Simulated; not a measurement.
HfBrN:
```
HfBrN
1.0
    3.56214     0.00000     0.00000
    0.00000     4.10158     0.00000
    0.00000     0.00000     8.78087
Hf Br N
2 2 2
Cartesian
  1.78107   0.00000   0.86188
  0.00000   2.05079   7.91899
  1.78107   2.05079   5.84508
  0.00000   0.00000   2.93579
  1.78107   2.05079   0.30295
  0.00000   0.00000   8.47792
```

Relaxed with r²SCAN+D4. Special points in fractions of this cell's reciprocal vectors: Γ (0.000, 0.000, 0.000); X (0.500, 0.000, 0.000); S (0.500, 0.500, 0.000); Y (0.000, 0.500, 0.000); Z (0.000, 0.000, 0.500); U (0.500, 0.000, 0.500); R (0.500, 0.500, 0.500); T (0.000, 0.500, 0.500).

Task: List the band energies nearest the valence-band maximum at these points for plane-wave PAW r²SCAN+D4 with spin–orbit coupling.

Result: In eV from the valence-band maximum; about four levels below and three above (degenerate sets whole), none deeper than 8.9 eV; points with the same levels are listed once.

```tsv
k	below	above
Γ	-0.63 -0.63 0.00 0.00	2.54 2.54 3.68 3.68
X	-1.25 -1.25 -1.25 -1.25	4.30 4.30 4.30 4.30
S	-1.72 -1.72 -1.72 -1.72	3.81 3.81 3.81 3.81
Y	-1.26 -1.26 -1.26 -1.26	3.54 3.54 3.54 3.54
Z	-0.77 -0.77 -0.02 -0.02	2.54 2.54 3.64 3.64
U	-1.25 -1.25 -1.25 -1.25	4.16 4.16 4.16 4.16
R	-1.74 -1.74 -1.74 -1.74	3.82 3.82 3.82 3.82
T	-1.20 -1.20 -1.20 -1.20	3.57 3.57 3.57 3.57
```

Space group Pmmn. The first step of the workflow began from a Materials Project structure, measured or hypothetical; the Crystallography Open Database files this formula in space group No. 59, but the cells were not matched. Whether it is the stable phase at ambient conditions was not checked. The cell was relaxed with r²SCAN+D4 under the symmetry of its start; whether a distortion lowers the energy is not shown. No spin polarisation was allowed.

Potentials: the later of the program's two PAW sets.
